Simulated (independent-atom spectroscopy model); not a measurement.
## X-ray fluorescence of CdIn₂O₄

Material: CdIn₂O₄, density 7.005 g/cm³ (from a cell in the Crystallography Open Database). Simulated primary fluorescence of a thick homogeneous sample (Sherman equation, xraylib cascade cross sections); no secondary enhancement or detector response. Only a fixed set of main lines is modelled (Kα, Kβ; from Sc Lℓ, Lη, Lα, Lβ1-4,6,15, Lγ1-3; from Gd Mα and Mβ, which are rough), and Siegbahn partners within 80 eV are merged at their weighted mean. Lines under 1 keV or 0.3 % are left out.

Conditions: 8.048 keV photons, incidence 45°, take-off 45° from the surface.

| energy (keV) | assignment | relative intensity | depth (μm) |
| --- | --- | --- | --- |
| 2.767 | Cd Lℓ | 1.2 | 1.2 |
| 2.905 | In Lℓ | 3.0 | 1.3 |
| 2.957 | Cd Lη | 0.47 | 1.4 |
| 3.112 | In Lη | 1.2 | 1.5 |
| 3.133 | Cd Lα1,2 | 40.0 | 1.5 |
| 3.286 | In Lα1,2 | 100.0 | 1.7 |
| 3.317 | Cd Lβ1 | 19.5 | 1.7 |
| 3.389 | Cd Lβ3,4 | 5.9 | 1.8 |
| 3.430 | Cd Lβ6 | 0.34 | 1.8 |
| 3.487 | In Lβ1 | 50.0 | 1.8 |
| 3.528 | Cd Lβ2,15 | 4.9 | 1.9 |
| 3.559 | In Lβ3,4 | 10.4 | 1.4 |
| 3.608 | In Lβ6 | 0.61 | 1.4 |
| 3.714 | In Lβ2,15 | 9.6 | 1.5 |
| 3.718 | Cd Lγ1 | 1.7 | 1.5 |
| 3.922 | In Lγ1 | 2.8 | 0.93 |
| 3.951 | Cd Lγ2,3 | 0.50 | 0.81 |
| 4.160 | In Lγ2,3 | 1.3 | 0.86 |

The depth is the 1/e sampling depth of each line in this geometry.

Problem. How do the shares of the listed intensity compare with the atomic fractions?

Solution. In: 70.6 % of the intensity, 28.6 % of the atoms; Cd: 29.4 % of the intensity, 14.3 % of the atoms. Excitation, fluorescence yield and absorption in the matrix differ from line to line. No peak is listed for O (not excited, outside the range or under the cut).
